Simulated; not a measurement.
Crystals of one structure type (rock salt), relaxed and computed with PBEsol in a plane-wave PAW code.

```tsv
crystal	a (Å)	ΔH_f (eV/atom)	highest Γ mode, no LO–TO term (cm⁻¹)	B₀ by P(V) fit (GPa)
ZrN	4.553	-1.92	499	268
ZrMo	5.422	1.01	236	126
ZrRu	5.287	0.10	170	154
ZrAg	5.584	0.46	156	103
ZrTa	5.575	1.18	206	105
ZrIr	5.363	-0.43	158	170
```

Typed or built starts, not in the databases checked: ZrMo, rock salt; ZrRu, rock salt; ZrAg, rock salt; ZrTa, rock salt; ZrIr, rock salt. Unstable at this level: ZrMo, rock salt; ZrRu, rock salt; ZrAg, rock salt; ZrTa, rock salt. All cells were relaxed under the symmetry of their starts (and spin orders); stability against distortions was not tested throughout. Rows with no word on spin ran without spin polarisation. Scalar-relativistic: spin–orbit coupling is off unless named, which matters more the heavier the elements.

Potentials: the earlier of the program's two PAW sets. The files were generated under PBE; for other functionals the program regenerates the frozen cores, and for LDA and PBEsol the local potential too.

Formation energies count from the lowest solids of the elements computed at the same level, not from gases.
